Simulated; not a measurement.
AlP:
```cif
data_AlP
_chemical_formula_sum 'P1 Al1'
_space_group_name_H-M_alt 'P 1'
_space_group_IT_number 1
_cell_length_a 3.87397
_cell_length_b 3.87397
_cell_length_c 3.87397
_cell_angle_alpha 60.000
_cell_angle_beta 60.000
_cell_angle_gamma 60.000
loop_
_space_group_symop_operation_xyz
  'x, y, z'
loop_
_atom_site_label
_atom_site_type_symbol
_atom_site_fract_x
_atom_site_fract_y
_atom_site_fract_z
_atom_site_occupancy
P1 P 0.75000 0.75000 0.75000 1
Al1 Al 0.00000 0.00000 0.00000 1
```

Relaxed with r²SCAN.

Decompose the optical modes at the zone centre into irreducible representations, and say which are infrared and Raman allowed.

Point group -43m: Γ_opt = T2. Infrared: T2. Raman: T2.

Assign frequencies (DFPT, plane-wave PAW r²SCAN; without the LO–TO term).

T2 439 cm⁻¹.

Space group F-43m (zinc blende). Symmetry was held in the r²SCAN relaxation; phonons on a q-mesh show no instability.

Potentials: the later of the program's two PAW sets.
